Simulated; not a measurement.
A: Al₂Cu (Al2Cu type, space group I4/mcm), a = 6.059 Å, b = 6.059 Å, c = 4.874 Å, α = 90.00°, β = 90.00°, γ = 90.00°
B: Lu (hcp, Mg type), a = 3.507 Å, b = 3.507 Å, c = 5.462 Å, α = 90.00°, β = 90.00°, γ = 120.00°
C: ZnGeP₂ (chalcopyrite), a = b = 5.500 Å, c = 10.845 Å, α = β = γ = 90.00°
D: SiC (4H type, space group P6_3mc), a = b = 3.094 Å, c = 10.129 Å, α = β = 90.00°, γ = 120.00°

Scan: energy against volume (even scaling of the relaxed cell, symmetry kept). One method and one kind of scan serve all of them; meshes and ranges differ. Al2Cu is run without spin polarisation. All were relaxed with their symmetry unable to fall. Lu is run without spin polarisation. Relaxed ZnGeP2 has the space group of a phase filed in the COD or a table of measured cells, and wasn't matched to it further. The PAW data are the program's earlier set.

Question: Rank these by bulk modulus at fixed cell shape (fitted) (lowest first), as PBE (plane waves to 420 eV, PAW, scalar-relativistic) gives it.

Answer: B (46.7 GPa), C (74.2 GPa), A (99 GPa), D (213 GPa)

(Under strain, the slope of the energy per volume gives the stress and its curvature an elastic modulus.)
